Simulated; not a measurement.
Notes on CuN

```
Cu N
1.0
     4.16678    2.08339    2.08339
     2.08339    4.16678    2.08339
     2.08339    2.08339    4.16678
Cu N
2 2
Cartesian
  0.0000 0.0000 0.0000
  4.1668 4.1668 4.1668
  2.0834 2.0834 2.0834
  6.2502 6.2502 6.2502
```

Method: PBE, with U_eff = 2.67 eV on Cu d (all-electron-ortho-atomic projectors), collinear spin; PAW, plane waves to 420 eV, 7×7×7 Γ-centred mesh, gaussian occupations (width 0.0172 eV), atoms fixed.

The state carries no moments; the state need not be the lowest.

(1) Is there a gap?

(2) How is the charge shared?

(3) What do density and ELF say about some of the short contacts?

(4) Is the cell too large or too small?

Origin: a known structure type with other elements, at an estimated volume, so it need not be a known compound. Caveats: the k mesh is coarse if the cell is a metal.

## Answers

(1) It is a metal, with about 2.2 states/eV a cell as the mean within 0.25 eV of the Fermi level, mostly N p (66 %) and Cu d (27 %).

(2) Bader charges in e: Cu +0.97, N -0.97. In the mean Cu gives up most and N takes most.

(3) Cu–N at 2.08 Å: least valence density 0.53 e/Å³ and ELF 0.25 there. These are pseudo-fields; inside the PAW spheres they differ from the all-electron ones.

(4) The pressure is 3.4 GPa (compression positive), so with the atoms held at these fractions the cell would first expand.

Cost: the run behind this (4 atoms in its input) took 64 s (wall time) on one thread (processor not recorded). The program was a development build.
